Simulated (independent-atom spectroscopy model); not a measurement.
Model calculation of the angle-resolved photoelectron peak ratio of a uniform film on a substrate, with effective attenuation lengths from TPP-2M inelastic mean free paths (nominal band gaps) corrected for elastic scattering by the single-scattering albedo, Dirac-Hartree-Slater cross sections, magic-angle geometry in the dipole approximation. Angles are from the surface normal. Film Pt (20.5 g/cm³) on Al₂O₃ (3.95 g/cm³), photon energy 9251.7 eV, peaks Pt 3p3/2 (film) and Al 1s (substrate).

Attenuation lengths: 4.50 nm for the film peak in the film, 5.16 nm for the substrate peak in the film and 12.7 nm in the substrate.

Problem. The model is R = R∞·[1 − exp(−d/(L_f cos θ))]/exp(−d/(L_s cos θ)), with L_f and L_s the lengths of the film and substrate peaks in the film, and R∞ = 3.710 the ratio of the two bulk signals. How thick is the film?

```
emission angle (°)  film/substrate ratio
                 0                  3.23
                10                  3.29
                20                  3.50
                30                  3.90
                40                  4.61
                45                  5.16
                50                  5.92
                55                  7.03
```

Solution. d = 3.0 nm. At normal emission 1 − exp(−d/L_f) = 0.487 and exp(−d/L_s) = 0.559, which gives R ≈ 3.23.
